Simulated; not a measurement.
Mn in Fd-3m

Space group Fd-3m, origin choice 1 (No. 227); a = b = c = 5.5348 Å, α = β = γ = 90.00°

| atom | site | symmetry | x | y | z |
|---|---|---|---|---|---|
| Mn | 8a | -43m | 0.0000 | 0.0000 | 0.0000 |

In a 2×2×2 supercell of the conventional cell, repeated periodically, the Mn atom at (0.0000, 0.0000, 0.0000) of the first cell is removed; no atom relaxes.

Task: Which space group has the crystal after this change?

Result: Cubic, point group -43m (order 24, from 48), Pearson symbol cP63. (No energy is implied.) Sites in one of the equivalent settings:

Space group P-43m (No. 215); a = b = c = 11.0696 Å, α = β = γ = 90.00°

```csv
atom,site,symmetry,x,y,z
Mn,4e,.3m,0.1250,0.1250,0.1250
Mn,12i,..m,0.1250,0.1250,0.6250
Mn,12i,..m,0.1250,0.3750,0.3750
Mn,4e,.3m,0.6250,0.6250,0.6250
Mn,12i,..m,0.0000,0.2500,0.2500
Mn,12i,..m,0.2500,0.2500,0.5000
Mn,3d,-42.m,0.0000,0.0000,0.5000
Mn,3c,-42.m,0.0000,0.5000,0.5000
Mn,1b,-43m,0.5000,0.5000,0.5000
```

Relaxed structure: r2SCAN, magnetic, in a state not proven the lowest, no dispersion term. These elements were put into this structure type; it need not be a real phase. By spglib and pymatgen, symprec 0.01 Å.
